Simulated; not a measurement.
ScPdN2:
```yaml
crystal:
  lattice:
    - [1.62870, 0.94033, 5.94326]
    - [-1.62870, 0.94033, 5.94326]
    - [0.00000, -1.88066, 5.94326]
  atoms:
    - { symbol: Sc, position: [0.50000, 0.50000, 0.50000] }
    - { symbol: Pd, position: [0.00000, 0.00000, 0.00000] }
    - { symbol: N, position: [0.89403, 0.89403, 0.89403] }
    - { symbol: N, position: [0.10597, 0.10597, 0.10597] }
```

Relaxed with r²SCAN.

### Question
Which orbitals make up the states near the Fermi level in r²SCAN in a plane-wave PAW code?

### Answer
Within 0.5 eV of the Fermi level: N 2p 57 %, Pd 4d 29 %, Sc 3d 8 %. Projections are on Löwdin-orthogonalised atomic valence shells; empty p or d shells of many metals are not among them.

### Question
Tabulate the density of states.

### Answer
States/eV per cell of 4 atoms, in 0.25 eV bins, energy from the Fermi level.

```csv
E (eV),total,N 2p,Pd 4d,Sc 3d
-7.85,0.00,0.00,0.00,0.00
-7.60,0.00,0.00,0.00,0.00
-7.35,0.00,0.00,0.00,0.00
-7.10,0.00,0.00,0.00,0.00
-6.85,0.00,0.00,0.00,0.00
-6.60,0.00,0.00,0.00,0.00
-6.35,0.11,0.06,0.03,0.01
-6.10,0.41,0.21,0.14,0.03
-5.85,1.19,0.58,0.43,0.08
-5.60,2.30,1.10,0.85,0.17
-5.35,3.32,1.57,1.28,0.22
-5.10,2.52,0.95,1.29,0.16
-4.85,3.23,1.12,1.85,0.15
-4.60,1.87,0.63,1.10,0.09
-4.35,2.28,0.76,1.37,0.13
-4.10,4.60,1.53,2.72,0.31
-3.85,2.79,0.98,1.53,0.18
-3.60,3.36,1.35,1.42,0.29
-3.35,5.61,1.69,3.19,0.34
-3.10,5.18,2.06,2.63,0.26
-2.85,2.26,0.43,1.68,0.09
-2.60,1.81,0.52,1.13,0.11
-2.35,4.02,1.60,1.98,0.35
-2.10,6.77,3.31,2.49,0.80
-1.85,5.60,2.50,2.47,0.50
-1.60,3.36,1.87,1.08,0.32
-1.35,1.43,0.99,0.22,0.17
-1.10,1.12,0.68,0.24,0.13
-0.85,1.80,1.02,0.48,0.16
-0.60,2.44,1.26,0.79,0.20
-0.35,3.35,1.70,1.11,0.33
-0.10,3.72,2.06,1.10,0.32
0.15,4.29,2.62,1.14,0.29
0.40,2.93,1.81,0.76,0.16
0.65,1.69,0.87,0.51,0.10
0.90,1.94,0.84,0.69,0.10
1.15,0.71,0.31,0.26,0.02
1.40,0.00,0.00,0.00,0.00
1.65,0.00,0.00,0.00,0.00
1.90,0.00,0.00,0.00,0.00
2.15,0.00,0.00,0.00,0.00
2.40,0.00,0.00,0.00,0.00
2.65,0.00,0.00,0.00,0.00
2.90,0.00,0.00,0.00,0.00
3.15,0.06,0.00,0.00,0.03
3.40,0.37,0.03,0.01,0.20
3.65,0.67,0.06,0.01,0.39
3.90,1.11,0.11,0.02,0.68
4.15,2.15,0.23,0.04,1.45
4.40,3.37,0.28,0.04,2.65
4.65,2.25,0.17,0.02,1.73
```

Space group R-3m. The start of the workflow was typed in or built on a structure type; neither database checked (COD, Materials Project) lists it. Whether it is the stable phase at ambient conditions was not checked. The cell was relaxed with r²SCAN under the symmetry of its start; whether a distortion lowers the energy is not shown. No spin polarisation was allowed. With an odd number of electrons in the cell and no spin polarisation, the count alone makes it a metal. Spin–orbit coupling is left out wherever it is not named.

Potentials: the earlier of the program's two PAW sets. The files were generated under PBE; for other functionals the program regenerates the frozen cores, and for LDA and PBEsol the local potential too.
